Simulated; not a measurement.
## Si: relaxed-ion elastic tensor

Theory: DFT PBE, scalar-relativistic, plane waves, PAW. Plane waves to 420 eV; Γ-centred k mesh 6×6×10; fixed occupations. No spin polarisation.

Equilibrium structure at this level:
```xyz
8
Lattice="3.2407 -6.7055 0.0000 3.2407 6.7055 0.0000 0.0000 0.0000 3.8594" Properties=species:S:1:pos:R:3 pbc="T T T"
Si    2.0497    2.2486    0.0000
Si    4.4317   -2.2486    0.0000
Si    4.4317    2.2486    0.0000
Si    2.0497   -2.2486    0.0000
Si    5.2861   -1.1924    1.9297
Si    1.1952    1.1924    1.9297
Si    1.1952   -1.1924    1.9297
Si    5.2861    1.1924    1.9297
```

It was reached by relaxing an invented guess, and it needn't be the stable form of this composition. This form isn't the element's ground state: it lies 60 meV/atom above the standard structure at this level.

(1) Give the relaxed-ion elastic constants (GPa, Voigt order xx yy zz yz xz xy, on the Cartesian axes of the cell above).

(2) Is the crystal stable against homogeneous strain?

(3) And the moduli of a polycrystal (Hill averages)?

## Answers

(1)
```
166.8  44.2  36.2   0.0   0.0   0.0
 44.2 161.1  46.9   0.0   0.0   0.0
 36.2  46.9 179.6   0.0   0.0   0.0
  0.0   0.0   0.0  57.9   0.0   0.0
  0.0   0.0   0.0   0.0  49.6   0.0
  0.0   0.0   0.0   0.0   0.0  37.3
```

(2) Yes: the least eigenvalue of the tensor is 37.3 GPa.

(3) B = 85 GPa, G = 53 GPa, E = 132 GPa, ν = 0.24.

The PBE elastic-constant run behind this (8 atoms in its input) took 22 min (wall time) on one thread of Arm Neoverse V1, with a peak memory of 0.72 GiB. Launch command: `dft run input.yaml --threads 1 --pin off --max-ram 2560MiB --backend cpu --events-out ev --progress --plain --runs-dir out`. The host was shared with other jobs. The program was a development build.
